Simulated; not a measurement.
According to the unnamed program at the r²SCAN level (PAW), SrZn₂As₂ in the trigonal phase (P-3m1; Sr on 1a, Zn on 2d, As on 2d) relaxes to a = 4.214 Å, c = 7.271 Å. Sr has 6 nearest neighbours from 3.14 Å (octahedral); Zn has 4 nearest neighbours from 2.54 Å (tetrahedral).

The Kohn–Sham gap is 0.72 eV (smallest direct gap 0.72 eV). The valence maximum lies at Γ and the conduction minimum on the Γ–A line, 19 % of the way from Γ (2 equivalent valleys). The screened hybrid HSE06 puts the gap at 1.16 eV. Gap from r²SCAN with spin–orbit coupling: 0.63 eV. The electron mass is 0.11, 0.11, 4.2 mₑ (principal values).

The bulk modulus is 61.5 GPa. Bader charges are Sr +1.43, Zn +0.56, As -1.27 e.

The workflow started from a Materials Project entry (that database holds measured and hypothetical structures alike); the Crystallography Open Database copy checked does not list it. Whether it is the stable phase at ambient conditions was not checked. Symmetry was held in the r²SCAN relaxation; its stability against distortions is not shown here. Spin–orbit coupling is left out wherever it is not named.

Potentials: the later of the program's two PAW sets.
